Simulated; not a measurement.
# A decomposition energy, worked out: Cd3TeSe2

These are results of DFT PBE, scalar-relativistic, plane waves, PAW, not measurements. All cells share a 420 eV cutoff and Γ-centred k meshes spaced at most about 0.3 Å⁻¹ (about 0.25 or finer for metals, 2π included). No spin polarisation.

Formation energies are uncorrected and refer to the elements' standard structures at the same level.

All energies are static (0 K, no zero-point motion). Spin–orbit coupling, which can matter for Te, is left out. The reference forms of Se and Te are held partly by dispersion forces, which this level lacks.

A trial structure of Cd3TeSe2 (reached from: random cell; relaxed: space group I4/mmm (No. 139), a = 4.906 Å, c = 16.225 Å) has a formation energy of -0.154 eV/atom. At its composition the lowest mixture among the elements and 9 reference phases computed alike (others may be missing) consists of these:

```
       phase             source  ΔE_f (eV/atom)
CdSe (F-43m)  Materials Project          -0.633
CdTe (F-43m)                COD          -0.464
```

Task: Write the balanced decomposition and find its energy per atom, per formula unit and per mole of formula units.

Result: Balancing Cd, Te and Se gives Cd3TeSe2 → 2 CdSe + CdTe. The left side holds 6 atoms, and the products take 4/6 (CdSe) and 2/6 (CdTe) of them. The mixture therefore lies at 4/6 × (-0.633) + 2/6 × (-0.464) = -0.577 eV/atom. The reaction energy is -0.577 − (-0.154) = -0.423 eV/atom. Times 6 atoms that is -2.538 eV per Cd3TeSe2, and times 96.485 it is -245 kJ per mole of Cd3TeSe2. Decomposition is downhill, so the trial structure is unstable against this mixture.
